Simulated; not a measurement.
**Zr₂CuSb₃: consecutive steps of a trajectory**

Theory: DFT PBEsol, scalar-relativistic, plane waves, PAW. The runs took a 420 eV cutoff, a shifted (0.5, 0.5, 0.5 steps) 2×2×2 mesh and Fermi–Dirac smearing (0.33 eV). The mesh is coarse. Spin–orbit coupling is left out, which matters for the heavy elements here. No spin polarisation.

24 atoms, starting at 1.06 times the perfect crystal's volume (space group P-4m2); Langevin thermostat at 3800 K (friction 0.02 fs⁻¹), fixed cell; 58 steps of 3 fs. The run is short and not equilibrated. The crystal has no gap, and so coarse a mesh can leave errors of tens of meV/atom and of a GPa or more.

Positions in Å, velocities in 0.01 Å/fs, forces in eV/Å; dE is the potential energy from the first frame shown.

```xyz
24
Lattice="7.9008 0.0000 0.0000 0.0000 7.9008 0.0000 0.0000 0.0000 8.7204" Properties=species:S:1:pos:R:3:v100:R:3:forces:R:3 pbc="T T T" time_fs=57.00 dE_eV=0.0000 T_K=2528
Zr    3.7999    1.3627    6.2312   -0.3092   -0.2002   -1.4526    1.2877    1.6657    0.7188
Zr    3.9274    5.9405    6.3464   -0.4864   -0.2412   -0.1032    0.3500    0.9911   -0.0597
Zr    0.1109    2.3617    6.6333   -0.6419    1.0744   -0.2155   -1.4124   -0.4461   -1.0676
Zr    0.3724    6.0107    6.4312    0.1864   -0.0813    0.0517   -2.0319   -1.2066   -0.9834
Zr    2.3037    0.1889    2.4229    0.4213    0.7642   -0.0616   -1.3514    0.2255   -1.9630
Zr    1.9909    3.6441    1.9997    0.2566   -0.3108   -0.2899    0.8485   -0.0228    1.1793
Zr    6.1285   -0.0352    2.6723   -0.1575   -0.3238   -0.1647   -1.1041   -0.9859   -2.1742
Zr    5.8832    4.1649    2.2269    0.1369    0.9396   -0.1656   -0.0694   -0.6919   -0.6305
Cu    0.2173   -0.0921   -0.0388   -0.4775    0.7577    0.2262   -2.3194   -0.0753    0.2629
Cu    0.5167    4.0322    0.1282    0.5389    0.5082    0.1299   -1.2825    0.3515   -1.0698
Cu    4.1964    0.0292   -0.4223    0.0698    1.3004   -0.1450   -2.3488    1.5237    1.0210
Cu    3.7671    3.7490   -0.0292   -0.3616   -0.5289   -0.3430    0.3224    0.1373   -0.2621
Sb    1.8847    1.5552   -0.1757   -0.2731   -0.2446    0.0496    2.6866    1.9402    0.9685
Sb    1.9560    6.2889   -0.1722    0.8683    0.0781    0.3125    2.8608   -2.0518    1.8607
Sb    6.2920    1.5116    0.4220    0.0630    0.2396    0.4566   -0.8288    2.4601   -1.3698
Sb    5.8568    6.4554   -0.1075   -0.3465    0.3969    0.2587    2.5196   -3.6326    0.6992
Sb    0.1872    2.0248    3.4016    0.1140    0.0652    0.2051   -1.5283    0.6803   -0.4733
Sb    0.0461    5.7730    3.4880    0.0726    0.0885    0.4332    0.5333   -0.2528   -0.8160
Sb    4.1471    1.9701    3.5268    0.8808   -0.3955   -0.3824    0.5605    1.0795   -1.6991
Sb    3.4660    5.7534    3.0069   -0.2852   -0.8705   -0.3711    2.3859   -0.2801    0.7834
Sb    1.5523    0.3379    5.0666   -0.8811    0.5101   -0.0771    0.8154   -1.7292    1.8429
Sb    2.3900    3.7636    5.3702    0.7605   -0.2166   -0.3233   -1.1312    0.8913    0.2759
Sb    6.2329   -0.0230    5.3302    0.1705    0.0753    0.1121   -0.4519    0.1463    2.4201
Sb    5.9234    4.2256    5.2369    0.1010    0.1171    0.1655    0.6893   -0.7174    0.5357
24
Lattice="7.9008 0.0000 0.0000 0.0000 7.9008 0.0000 0.0000 0.0000 8.7204" Properties=species:S:1:pos:R:3:v100:R:3:forces:R:3 pbc="T T T" time_fs=60.00 dE_eV=0.1392 T_K=2175
Zr    3.7927    1.3590    6.1897   -0.1735   -0.0490   -1.3092    1.2821    1.4555    0.9808
Zr    3.9112    5.9321    6.3397   -0.5927   -0.3134   -0.3391    0.5079    1.1409    0.0190
Zr    0.0898    2.3936    6.6265   -0.7608    1.0508   -0.2396   -1.2128   -0.5300   -0.9106
Zr    0.3775    6.0099    6.4304    0.1534    0.0321   -0.1036   -1.8975   -1.1709   -0.7674
Zr    2.3155    0.2094    2.4201    0.3692    0.5983   -0.1242   -1.2930   -0.0196   -1.8194
Zr    1.9972    3.6369    1.9921    0.1650   -0.1701   -0.2170    0.7793   -0.1714    1.2305
Zr    6.1230   -0.0475    2.6703   -0.2130   -0.4935    0.0320   -1.0744   -0.9491   -2.1610
Zr    5.8872    4.1905    2.2217    0.1269    0.7647   -0.1792   -0.0517   -0.7783   -0.6323
Cu    0.2022   -0.0707   -0.0341   -0.5266    0.6515    0.0838   -2.0136   -0.5672    0.1853
Cu    0.5305    4.0520    0.1342    0.3782    0.8080    0.2666   -1.3236    0.3518   -1.1339
Cu    4.1942    0.0633   -0.4277   -0.2128    0.9727   -0.2184   -2.1600    1.3759    0.9485
Cu    3.7550    3.7311   -0.0375   -0.4439   -0.6667   -0.2116    0.3401    0.1482   -0.2850
Sb    1.8748    1.5497   -0.1773   -0.3861   -0.1205   -0.1623    2.7277    2.0987    0.7410
Sb    1.9812    6.2949   -0.1636    0.8056    0.3280    0.2619    2.3761   -1.7646    1.7423
Sb    6.2944    1.5201    0.4356    0.0959    0.3278    0.4468   -0.9038    2.5314   -1.3579
Sb    5.8508    6.4661   -0.1004   -0.0559    0.3191    0.2170    2.3310   -3.4965    0.6027
Sb    0.1872    2.0262    3.4108   -0.1166    0.0282    0.4021   -1.6171    0.8032   -0.6308
Sb    0.0458    5.7807    3.5016   -0.0955    0.4226    0.4716    0.5744   -0.3041   -0.8617
Sb    4.1710    1.9597    3.5165    0.7096   -0.2941   -0.3093    0.5549    1.2521   -1.8111
Sb    3.4576    5.7320    2.9943   -0.2757   -0.5532   -0.4706    2.2864    0.0601    0.8172
Sb    1.5268    0.3516    5.0619   -0.8179    0.3976   -0.2310    0.9138   -1.8200    1.8964
Sb    2.4081    3.7567    5.3650    0.4440   -0.2391   -0.0218   -1.2704    0.9082    0.2567
Sb    6.2423   -0.0217    5.3292    0.4564    0.0117   -0.1784   -0.5070    0.1262    2.4460
Sb    5.9255    4.2293    5.2403    0.0374    0.1304    0.0639    0.6515   -0.6804    0.5048
24
Lattice="7.9008 0.0000 0.0000 0.0000 7.9008 0.0000 0.0000 0.0000 8.7204" Properties=species:S:1:pos:R:3:v100:R:3:forces:R:3 pbc="T T T" time_fs=63.00 dE_eV=0.2602 T_K=2318
Zr    3.7908    1.3513    6.1556    0.0476   -0.4671   -0.9582    1.2312    1.2956    1.1046
Zr    3.8956    5.9209    6.3341   -0.4412   -0.4318   -0.0343    0.6626    1.2799    0.0922
Zr    0.0635    2.4243    6.6197   -0.9939    0.9944   -0.2100   -0.9962   -0.6235   -0.7589
Zr    0.3828    6.0065    6.4204    0.2088   -0.2611   -0.5575   -1.7106   -1.1131   -0.4431
Zr    2.3210    0.2278    2.4157    0.0000    0.6232   -0.1708   -1.2345   -0.2117   -1.7296
Zr    1.9993    3.6312    1.9841   -0.0257   -0.2131   -0.3141    0.7608   -0.2897    1.2843
Zr    6.1142   -0.0625    2.6670   -0.3676   -0.5052   -0.2524   -1.0556   -0.8761   -2.1775
Zr    5.8871    4.2158    2.2153   -0.1288    0.9207   -0.2510   -0.0136   -0.8482   -0.6224
Cu    0.1891   -0.0572   -0.0272   -0.3373    0.2436    0.3802   -1.7995   -0.8932    0.1254
Cu    0.5353    4.0784    0.1480   -0.0564    0.9523    0.6515   -1.3818    0.3481   -1.2169
Cu    4.1882    0.0926   -0.4348   -0.1798    0.9721   -0.2557   -1.8933    1.1741    0.9333
Cu    3.7449    3.7150   -0.0442   -0.2323   -0.4051   -0.2301    0.3556    0.1542   -0.3046
Sb    1.8646    1.5463   -0.1824   -0.2985   -0.1057   -0.1767    2.7223    2.2304    0.5510
Sb    2.0072    6.3053   -0.1541    0.9249    0.3664    0.3696    1.9480   -1.5985    1.5606
Sb    6.3003    1.5355    0.4510    0.2988    0.7011    0.5826   -0.9745    2.5219   -1.3511
Sb    5.8507    6.4741   -0.0911    0.0463    0.2190    0.3992    2.0797   -3.2945    0.4774
Sb    0.1833    2.0295    3.4173   -0.1430    0.1897    0.0322   -1.7044    0.9211   -0.7765
Sb    0.0439    5.7926    3.5150   -0.0307    0.3718    0.4206    0.6160   -0.3852   -0.9523
Sb    4.1926    1.9507    3.5026    0.7317   -0.3055   -0.6166    0.5172    1.3997   -1.8569
Sb    3.4502    5.7169    2.9836   -0.2158   -0.4489   -0.2414    2.1874    0.3248    0.8488
Sb    1.5044    0.3646    5.0516   -0.6713    0.4689   -0.4535    1.0387   -1.8766    2.0271
Sb    2.4200    3.7488    5.3645    0.3513   -0.2897   -0.0145   -1.3659    0.8934    0.2254
Sb    6.2544   -0.0192    5.3258    0.3545    0.1569   -0.0499   -0.5740    0.1086    2.4871
Sb    5.9303    4.2339    5.2418    0.2812    0.1760    0.0351    0.5843   -0.6414    0.4726
24
Lattice="7.9008 0.0000 0.0000 0.0000 7.9008 0.0000 0.0000 0.0000 8.7204" Properties=species:S:1:pos:R:3:v100:R:3:forces:R:3 pbc="T T T" time_fs=66.00 dE_eV=0.2851 T_K=2336
Zr    3.7858    1.3352    6.1325   -0.3828   -0.6067   -0.5883    1.1782    1.2341    0.9939
Zr    3.8831    5.9133    6.3325   -0.3891   -0.0733   -0.0718    0.7970    1.3439    0.1275
Zr    0.0306    2.4501    6.6176   -1.1948    0.7255    0.0709   -0.7377   -0.7184   -0.6264
Zr    0.3850    5.9933    6.4008   -0.0613   -0.6160   -0.7402   -1.4684   -1.0079   -0.0038
Zr    2.3202    0.2459    2.4102   -0.0560    0.5834   -0.1927   -1.1486   -0.4170   -1.6530
Zr    1.9997    3.6225    1.9741    0.0516   -0.3668   -0.3510    0.7920   -0.3256    1.3324
Zr    6.1094   -0.0769    2.6571    0.0485   -0.4537   -0.4078   -1.0033   -0.8260   -2.0721
Zr    5.8843    4.2417    2.2011   -0.0585    0.8020   -0.6944    0.0401   -0.8990   -0.5754
Cu    0.1785   -0.0492   -0.0198   -0.3672    0.2872    0.1089   -1.6164   -1.0970    0.0756
Cu    0.5298    4.1017    0.1630   -0.3165    0.6017    0.3499   -1.4328    0.3548   -1.2755
Cu    4.1830    0.1150   -0.4444   -0.1648    0.5202   -0.3821   -1.6159    0.9735    0.9904
Cu    3.7363    3.6994   -0.0532   -0.3394   -0.6324   -0.3696    0.3702    0.1581   -0.3198
Sb    1.8594    1.5428   -0.1862   -0.0460   -0.1287   -0.0797    2.6402    2.3133    0.3544
Sb    2.0327    6.3118   -0.1437    0.7707    0.0671    0.3194    1.5229   -1.4892    1.3386
Sb    6.3101    1.5599    0.4669    0.3498    0.9244    0.4790   -1.0188    2.4452   -1.3689
Sb    5.8558    6.4794   -0.0817    0.2934    0.1347    0.2246    1.8351   -3.0889    0.3512
Sb    0.1803    2.0312    3.4223   -0.0594   -0.0727    0.3025   -1.8059    1.0548   -0.9050
Sb    0.0472    5.8010    3.5277    0.2565    0.1860    0.4266    0.6057   -0.4583   -1.1052
Sb    4.2168    1.9418    3.4779    0.8827   -0.2893   -1.0301    0.4335    1.4996   -1.7252
Sb    3.4426    5.7060    2.9815   -0.2919   -0.2722    0.1040    2.0671    0.5192    0.8503
Sb    1.4825    0.3732    5.0396   -0.7868    0.1037   -0.3485    1.1647   -1.9195    2.1927
Sb    2.4319    3.7389    5.3666    0.4402   -0.3740    0.1557   -1.4262    0.8542    0.2070
Sb    6.2635   -0.0160    5.3277    0.2484    0.0564    0.1751   -0.6425    0.0919    2.3939
Sb    5.9393    4.2399    5.2397    0.3171    0.2252   -0.1800    0.4699   -0.5956    0.4224
24
Lattice="7.9008 0.0000 0.0000 0.0000 7.9008 0.0000 0.0000 0.0000 8.7204" Properties=species:S:1:pos:R:3:v100:R:3:forces:R:3 pbc="T T T" time_fs=69.00 dE_eV=0.2633 T_K=2406
Zr    3.7725    1.3192    6.1164   -0.4983   -0.4617   -0.4849    1.1560    1.2075    0.7764
Zr    3.8652    5.9090    6.3238   -0.8041   -0.2093   -0.5087    0.9703    1.4046    0.1720
Zr   -0.0029    2.4682    6.6261   -1.0339    0.4770    0.4989   -0.4827   -0.8003   -0.5527
Zr    0.3797    5.9776    6.3812   -0.2880   -0.4310   -0.5608   -1.2392   -0.9179    0.4347
Zr    2.3161    0.2614    2.4042   -0.2141    0.4458   -0.2054   -1.0600   -0.6052   -1.5233
Zr    2.0067    3.6139    1.9590    0.4113   -0.2108   -0.6563    0.7517   -0.3706    1.3993
Zr    6.1076   -0.0912    2.6418   -0.1696   -0.4989   -0.6106   -0.9201   -0.7872   -1.9011
Zr    5.8850    4.2631    2.1804    0.1065    0.6269   -0.6836    0.0749   -0.9195   -0.4816
Cu    0.1703   -0.0450   -0.0137   -0.1801   -0.0111    0.2964   -1.5036   -1.1769    0.0514
Cu    0.5220    4.1161    0.1699   -0.2031    0.3575    0.1107   -1.4601    0.3685   -1.2778
Cu    4.1747    0.1307   -0.4582   -0.3770    0.5155   -0.5388   -1.3091    0.7414    1.0830
Cu    3.7293    3.6790   -0.0593   -0.1223   -0.7308   -0.0426    0.4068    0.1639   -0.3546
Sb    1.8602    1.5352   -0.1846    0.0980   -0.3743    0.1844    2.5206    2.3714    0.1486
Sb    2.0529    6.3126   -0.1339    0.5672   -0.0120    0.3320    1.1830   -1.4275    1.1323
Sb    6.3174    1.5915    0.4804    0.1395    1.1749    0.4215   -1.0148    2.2956   -1.3898
Sb    5.8668    6.4832   -0.0713    0.4314    0.1242    0.4698    1.5520   -2.8738    0.1945
Sb    0.1779    2.0286    3.4271   -0.0982   -0.1010    0.0145   -1.8660    1.2322   -1.0455
Sb    0.0575    5.8082    3.5387    0.4243    0.2903    0.3058    0.5429   -0.5321   -1.2867
Sb    4.2429    1.9311    3.4494    0.8552   -0.4213   -0.8662    0.3158    1.5697   -1.5136
Sb    3.4332    5.6970    2.9826   -0.3344   -0.3299   -0.0354    1.9912    0.6667    0.8588
Sb    1.4572    0.3741    5.0323   -0.8980   -0.0388   -0.1352    1.3246   -1.9310    2.3168
Sb    2.4429    3.7304    5.3735    0.2875   -0.1944    0.3037   -1.5044    0.7662    0.1754
Sb    6.2684   -0.0111    5.3319    0.0800    0.2680    0.1067   -0.7353    0.0757    2.2276
Sb    5.9528    4.2415    5.2372    0.5802   -0.1155    0.0169    0.3055   -0.5213    0.3559
24
Lattice="7.9008 0.0000 0.0000 0.0000 7.9008 0.0000 0.0000 0.0000 8.7204" Properties=species:S:1:pos:R:3:v100:R:3:forces:R:3 pbc="T T T" time_fs=72.00 dE_eV=0.2438 T_K=2468
Zr    3.7634    1.3055    6.1023   -0.1133   -0.4525   -0.4593    1.0770    1.1857    0.5780
Zr    3.8415    5.9046    6.3052   -0.7753   -0.0828   -0.7261    1.1646    1.4947    0.2440
Zr   -0.0333    2.4847    6.6342   -0.9873    0.6199    0.0454   -0.2248   -0.9050   -0.4581
Zr    0.3709    5.9638    6.3649   -0.2960   -0.4877   -0.5200   -1.0281   -0.8456    0.8307
Zr    2.3134    0.2690    2.3916    0.0342    0.0594   -0.6289   -1.0059   -0.6968   -1.2610
Zr    2.0130    3.6028    1.9393    0.0103   -0.5260   -0.6494    0.7085   -0.4132    1.5370
Zr    6.1008   -0.1076    2.6239   -0.2816   -0.5921   -0.5768   -0.8296   -0.7177   -1.6971
Zr    5.8901    4.2842    2.1553    0.2296    0.7775   -0.9880    0.0845   -0.9535   -0.3505
Cu    0.1616   -0.0477   -0.0027   -0.3945   -0.1662    0.4370   -1.3736   -1.1775    0.0338
Cu    0.5220    4.1221    0.1686    0.2065    0.0487   -0.2036   -1.5016    0.4007   -1.2925
Cu    4.1601    0.1489   -0.4709   -0.5907    0.6911   -0.3061   -0.9044    0.4136    1.1940
Cu    3.7217    3.6644   -0.0572   -0.3843   -0.2436    0.1808    0.4648    0.1715   -0.4135
Sb    1.8658    1.5222   -0.1781    0.2714   -0.4900    0.2421    2.3191    2.4246   -0.1184
Sb    2.0740    6.3109   -0.1214    0.8372   -0.0993    0.4965    0.8901   -1.4024    0.9061
Sb    6.3240    1.6214    0.4890    0.2990    0.8176    0.1514   -1.0026    2.1313   -1.3904
Sb    5.8793    6.4807   -0.0556    0.4006   -0.2878    0.5756    1.1791   -2.5960   -0.0366
Sb    0.1723    2.0255    3.4259   -0.2754   -0.1001   -0.1005   -1.8758    1.3510   -1.1576
Sb    0.0691    5.8188    3.5468    0.3527    0.4169    0.2341    0.4682   -0.6031   -1.4543
Sb    4.2658    1.9206    3.4276    0.6715   -0.2800   -0.5841    0.1834    1.6148   -1.3831
Sb    3.4204    5.6875    2.9786   -0.5190   -0.2987   -0.2285    1.9670    0.7491    0.8844
Sb    1.4291    0.3734    5.0289   -0.9714   -0.0117   -0.0942    1.5366   -1.8934    2.3540
Sb    2.4517    3.7225    5.3756    0.3021   -0.3336   -0.1624   -1.5942    0.6463    0.1405
Sb    6.2684   -0.0044    5.3367   -0.0815    0.1789    0.2076   -0.8011    0.0306    2.0424
Sb    5.9700    4.2370    5.2369    0.5653   -0.1857   -0.0394    0.0990   -0.4097    0.2682
```

Task: What is the next frame? The thermostat's random kicks make it one of many possible.

Result:
```xyz
24
Lattice="7.9008 0.0000 0.0000 0.0000 7.9008 0.0000 0.0000 0.0000 8.7204" Properties=species:S:1:pos:R:3:v100:R:3:forces:R:3 pbc="T T T" time_fs=75.00 dE_eV=0.2732 T_K=2364
Zr    3.7586    1.2943    6.0937   -0.2066   -0.2946   -0.1161    0.9769    1.1600    0.3622
Zr    3.8188    5.9029    6.2866   -0.7296   -0.0314   -0.5170    1.3179    1.5378    0.2847
Zr   -0.0643    2.5015    6.6329   -1.0731    0.5011   -0.1345    0.0652   -1.0466   -0.3076
Zr    0.3657    5.9519    6.3474   -0.0436   -0.3000   -0.6399   -0.8358   -0.7928    1.1773
Zr    2.3120    0.2728    2.3684   -0.1240    0.1917   -0.9106   -0.9813   -0.7604   -0.8784
Zr    2.0133    3.5863    1.9228    0.0080   -0.5735   -0.4512    0.6784   -0.3926    1.6721
Zr    6.0921   -0.1237    2.6050   -0.2992   -0.4807   -0.6804   -0.7668   -0.6077   -1.5133
Zr    5.8970    4.3031    2.1234    0.2354    0.4813   -1.1316    0.0730   -0.9978   -0.1864
Cu    0.1480   -0.0510    0.0034   -0.5099   -0.0557   -0.0309   -1.1723   -1.2011    0.0014
Cu    0.5250    4.1243    0.1593   -0.0112    0.0939   -0.4147   -1.5141    0.4342   -1.2937
Cu    4.1485    0.1648   -0.4819   -0.1730    0.3633   -0.4199   -0.5622    0.1382    1.3081
Cu    3.7087    3.6588   -0.0505   -0.4844   -0.1276    0.2649    0.5243    0.1819   -0.4816
Sb    1.8708    1.5075   -0.1702    0.0576   -0.4910    0.2850    2.0862    2.4930   -0.4469
Sb    2.0987    6.3079   -0.1041    0.8092   -0.1017    0.6516    0.5834   -1.3808    0.6596
Sb    6.3329    1.6474    0.4909    0.2942    0.9167   -0.0255   -1.0242    1.9975   -1.3551
Sb    5.8893    6.4726   -0.0434    0.2600   -0.2489    0.2342    0.8773   -2.3601   -0.2644
Sb    0.1660    2.0228    3.4260   -0.1466   -0.0816    0.1061   -1.8977    1.4349   -1.2768
Sb    0.0776    5.8349    3.5465    0.2097    0.6547   -0.2559    0.4133   -0.6981   -1.5759
Sb    4.2830    1.9110    3.4079    0.4709   -0.3601   -0.7300    0.0663    1.6305   -1.2738
Sb    3.4049    5.6775    2.9725   -0.5185   -0.3673   -0.1773    1.9587    0.7812    0.8983
Sb    1.4028    0.3719    5.0241   -0.7820   -0.0838   -0.2198    1.8170   -1.8540    2.3614
Sb    2.4618    3.7115    5.3717    0.3707   -0.3972   -0.0952   -1.6682    0.5737    0.1204
Sb    6.2689    0.0011    5.3407    0.1131    0.1826    0.0589   -0.8722   -0.0202    1.8673
Sb    5.9884    4.2276    5.2380    0.6566   -0.4360    0.1140   -0.1431   -0.2510    0.1411
```

Cost: 1 run of about 70 core-minutes (earlier runs that led there not counted), on Arm Neoverse V2 (shared hosts).